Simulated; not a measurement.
AlNi$_{3}$ (Cu3Au type), relaxed with PBEsol (plane waves, PAW): a = 3.519 Å, b = 3.519 Å, c = 3.519 Å, α = 90.00°, β = 90.00°, γ = 90.00°.

| Item | Result |
|---|---|
| ΔH_f (eV/atom) | -0.44 |
| B₀ by P(V) fit (GPa) | 203 |
| spin order, net moment (μB/atom) | ferromagnetic; net 0.17 |

The same phase is relaxed and computed with r²SCAN in the same code. What are the cell and these values now?

a = b = c = 3.5273 Å, α = β = γ = 90.00°.

- ΔH_f (eV/atom) = -0.43
- B₀ by P(V) fit (GPa) = 202
- spin order, net moment (μB/atom) = ferromagnetic; net 0.23

Spin orders computed, not proven ground states: AlNi3, Cu3Au type with PBEsol ferromagnetic; AlNi3, Cu3Au type with r²SCAN ferromagnetic. All cells were relaxed under the symmetry of their starts (and spin orders); stability against distortions was not tested throughout.

Potentials: the earlier of the program's two PAW sets. The files were generated under PBE; for other functionals the program regenerates the frozen cores, and for LDA and PBEsol the local potential too.

The program is a plane-wave DFT code.

Formation energies count from the lowest solids of the elements computed at the same level, not from gases.
